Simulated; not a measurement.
## Settings compared: ScAg3

The command:

```bash
dft run input.yaml --threads 1 --pin off --max-ram 2560MiB --backend cpu --events-out ev --progress --plain --runs-dir out
```

The input file (plane waves):

```yaml
crystal:
  lattice:
    - [4.116151, 0.0, 0.0]
    - [0.0, 4.116151, 0.0]
    - [0.0, 0.0, 4.116151]
  atoms:
    - { symbol: Sc, position: [0.0, 0.0, 0.0] }
    - { symbol: Ag, position: [0.0, 0.5, 0.5] }
    - { symbol: Ag, position: [0.5, 0.0, 0.5] }
    - { symbol: Ag, position: [0.5, 0.5, 0.0] }
  symmetry: { tolerance: 0.0003 }
kpoints:
  mp_grid: { grid: [5, 5, 5], shift: [0, 0, 0] }
magnetization:
  spin_polarized: false
scf:
  occupations: { method: fermi_dirac }
hamiltonian:
  pseudopotentials: { kind: paw }
  xc: pbe
basis:
  ecutwfc: 420
output:
  forces: true
  stress: true
  eigenvalues: true
  write_density: true
  write_potential: true
  elf: true
  volumetric_format: npy
relax:
  max_steps: 40
  cell: {}
```

Origin of the cell: a known structure type with other elements, at an estimated volume, so it need not be a known compound.

The smearing width isn't typed, so it takes its default of 0.1 eV.

Output of this run (shortened):

```
SCF iter   1: F=—  HF=-24907.713106 eV  Δρ=3.87e-3  dr2=2.02e-2
SCF iter   2: F=—  HF=-24907.710757 eV  Δρ=1.92e-3  dr2=4.51e-3
SCF iter   3: F=—  HF=-24907.709881 eV  Δρ=6.34e-4  dr2=4.35e-4
SCF iter   4: F=—  HF=-24907.709818 eV  Δρ=2.09e-4  dr2=3.84e-5
SCF iter   5: F=—  HF=-24907.709826 eV  Δρ=8.38e-5  dr2=7.39e-6
SCF iter   6: F=—  HF=-24907.709825 eV  Δρ=2.23e-5  dr2=3.98e-7
SCF iter   7: F=-24907.709825 eV  HF=-24907.709825 eV  Δρ=5.87e-6  dr2=3.05e-8
relax step   1: F+E_penalty+E_count = -24907.709825 eV  Δ(F+E_penalty+E_count) = +0.000e0 eV  max|allowed force component| = 0.0 eV/Å  Δτ_max = 0.0000 Å  P = +9.407 GPa  Ω = 69.739 Å³  (7 SCF […]
relax step   2: F+E_penalty+E_count = -24907.833981 eV  Δ(F+E_penalty+E_count) = -1.242e-1 eV  max|allowed force component| = 0.0 eV/Å  Δτ_max = 0.0000 Å  P = -3.712 GPa  Ω = 80.443 Å³  energ […]
relax step   3: F+E_penalty+E_count = -24907.883014 eV  Δ(F+E_penalty+E_count) = -4.903e-2 eV  max|allowed force component| = 0.0 eV/Å  Δτ_max = 0.0000 Å  P = -0.748 GPa  Ω = 77.096 Å³  energ […]
relax step   4: F+E_penalty+E_count = -24907.884951 eV  Δ(F+E_penalty+E_count) = -1.936e-3 eV  max|allowed force component| = 0.0 eV/Å  Δτ_max = 0.0000 Å  P = +0.087 GPa  Ω = 76.294 Å³  energ […]
relax step   5: F+E_penalty+E_count = -24907.884947 eV  Δ(F+E_penalty+E_count) = +3.479e-6 eV  max|allowed force component| = 0.0 eV/Å  Δτ_max = 0.0000 Å  P = +0.003 GPa  Ω = 76.373 Å³  energ […]
relax step   6: F+E_penalty+E_count = -24907.886675 eV  Δ(F+E_penalty+E_count) = -1.727e-3 eV  max|allowed force component| = 0.0 eV/Å  Δτ_max = 0.0000 Å  P = -0.022 GPa  Ω = 76.373 Å³  stress off target by 2.22e-2 GPa […]
SCF 6 converged in 6 iterations: F = -24907.886675 eV  dr2 = 1.91e-11
basis re-selected at this cell: Δ(F+E_penalty+E_count) = -1.727e-3 eV, ΔP = -0.026 GPa vs the last step (what re-selecting the basis moved, of the pressure what is left beyond the Pulay corre […]
SCF converged after 6 iterations
Free energy (F): -24907.886675 eV
Harris-Foulkes:  -24907.886675 eV  (|F-HF|=0.00e0)
Internal energy: -24907.766039 eV  (E = F + TS)
E sigma→0 (E₀):  -24907.826357 eV
Entropy (-TS):   -0.120635 eV (-30.159 meV/atom)
Fermi energy:    14.787946 eV
--- Per-component energies (eV) ---
  E_band       = -978.952986
  E_kinetic    = 1839.949278
  E_local      = -8183.814506  (includes V_loc(G=0)·N_el)
  E_nonlocal   = 317.970696
  E_hartree    = 3613.482961
  E_xc         = -659.696883
  E_vxc        = -834.827906  (∫ρ·V_xc dr)
  E_paw        = -12657.865815  (= ΣΔE_a)
  E_vpaw       = -1345.197290  (= ΣTr[D̂ρ^β])
  E_aug_tail   = 0.000934  (compensation charges beyond the density's cutoff)
  E_ewald      = -9177.792703
  E_smearing   = -0.120635  (= −TS)
  Σ components = -24907.886675   (vs F -24907.886675, Δ=0.00e0)
--- Forces (eV/Å), atoms counted from 1 ---
  atom   1  Sc    -0.000000    -0.000000     0.000000
  atom   2  Ag     0.000000    -0.000000     0.000000
  atom   3  Ag    -0.000000     0.000000    -0.000000
  atom   4  Ag    -0.000000     0.000000    -0.000000
  max |Σ_I F_I| component: 0.0 eV/Å
--- Stress (GPa, compression-positive) ---
       -0.022230       0.000000      -0.000000
        0.000000      -0.022230       0.000000
       -0.000000       0.000000      -0.022230
  P = ⅓ Tr σ = -0.0222 GPa (-0.222 kbar)
--- Relaxed structure (5 steps of the walk, 5 accepted, 1 SCFs on fresh bases) ---
  F+E_penalty+E_count = -24907.886675 eV   max|allowed force component| = 0.0 eV/Å   (the final SCF, on the basis selected at the relaxed cell)
  cell:  # Å, volume = 76.3731 Å³
    - [4.242743, 0.0, 0.0]
    - [0.0, 4.242743, 0.0]
    - [0.0, 0.0, 4.242743]
  atoms:
    - { symbol: Sc, position: [0.0, 0.0, 0.0] }
    - { symbol: Ag, position: [0.0, 0.5, 0.5] }
    - { symbol: Ag, position: [0.5, 0.0, 0.5] }
    - { symbol: Ag, position: [0.5, 0.5, 0.0] }
```

The same input was run again with these changes:

1. `kpoints.mp_grid.shift` [0, 0, 0] → [0.5, 0.5, 0.5]; `scf.occupations.method` fermi_dirac → tetrahedron; `relax.f_tol` default → 0.001; `relax.max_displacement` default → 0.5
2. `scf.eigensolver.kind` default → davidson
3. `scf.n_extra_bands` default → 8

```json
{"run": "base", "end": "converged", "SCF iterations": "38", "volume (Å³/atom)": "19.09", "max force component (eV/Å)": "0.000", "gap on mesh (eV)": "none", "moment (μB)": "–", "ΔE(σ→0) (meV/atom)": "0"}
{"run": "1", "end": "converged", "SCF iterations": "55", "volume (Å³/atom)": "19.14", "max force component (eV/Å)": "0.000", "gap on mesh (eV)": "none", "moment (μB)": "–", "ΔE(σ→0) (meV/atom)": "-13.20"}
{"run": "2", "end": "converged", "SCF iterations": "38", "volume (Å³/atom)": "19.09", "max force component (eV/Å)": "0.000", "gap on mesh (eV)": "none", "moment (μB)": "–", "ΔE(σ→0) (meV/atom)": "0.00"}
{"run": "3", "end": "converged", "SCF iterations": "38", "volume (Å³/atom)": "19.09", "max force component (eV/Å)": "0.000", "gap on mesh (eV)": "none", "moment (μB)": "–", "ΔE(σ→0) (meV/atom)": "0.00"}
```

Energies are compared only where functional, datasets, charge and starting cell are the same.

Caveats of the base run: the k mesh is coarse if the cell is a metal; the relaxation held the start's symmetry, so the end may be a saddle point.

Run 1: forces and stress under tetrahedra may miss the slope of the energy.

The base run took 23 s on 1 thread of Arm Neoverse N1, with other jobs on the host, peak memory 0.36 GiB, from the program's own first density.
